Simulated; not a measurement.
Zn₄S₃O and its competing phases

All numbers below come from an electronic-structure code, DFT PBE, scalar-relativistic, plane waves, PAW. Settings: cutoff 420 eV, Γ-centred meshes spaced at most about 0.3 Å⁻¹ (2π included), Gaussian smearing. No spin polarisation.

Formation energies are uncorrected and refer to the elements' standard structures at the same level (O₂ as a molecule).

These are static total energies at zero pressure. The reference form of S is held partly by dispersion forces, which this level lacks.

The competitors are the elements and 12 reference phases of this chemical system (from databases or known types, among them S3O4, S8O, SO2, SO3, SO4, Zn3S2O9, Zn5O12, ZnO), relaxed at the same level; other known phases may be missing.

The candidate was reached from: S and O ordered on zinc blende sites.

```
CELL_PARAMETERS angstrom
3.73168 0.00000 0.00000
0.00000 3.73168 0.00000
0.00000 0.00000 10.26985
ATOMIC_POSITIONS crystal
Zn 0.50000 0.00000 0.59096
Zn 0.00000 0.50000 0.86285
Zn 0.50000 0.00000 0.13715
Zn 0.00000 0.50000 0.40904
S 0.00000 0.00000 0.72662
S 0.50000 0.50000 0.00000
S 0.00000 0.00000 0.27337
O 0.50000 0.50000 0.50000
```

Question: Into what would it decompose?

Answer: Its formation energy is -0.910 eV/atom. The lowest competing mixture at this composition is this:

```csv
phase,space group,source,share of atoms,ΔE_f (eV/atom)
ZnO,P6_3mc (No. 186),Materials Project,0.2500,-1.424
ZnS,F-43m (No. 216),COD,0.7500,-0.822
```

The mixture lies at -0.972 eV/atom, and the candidate lies 62 meV/atom above it. The candidate matches no cell in the subsets of the Crystallography Open Database and the Materials Project at hand. It is metastable at best. Checks: phonons real on a 2×2×1 q mesh, imaginary between its points (to 15i cm⁻¹, which can come from the interpolation).
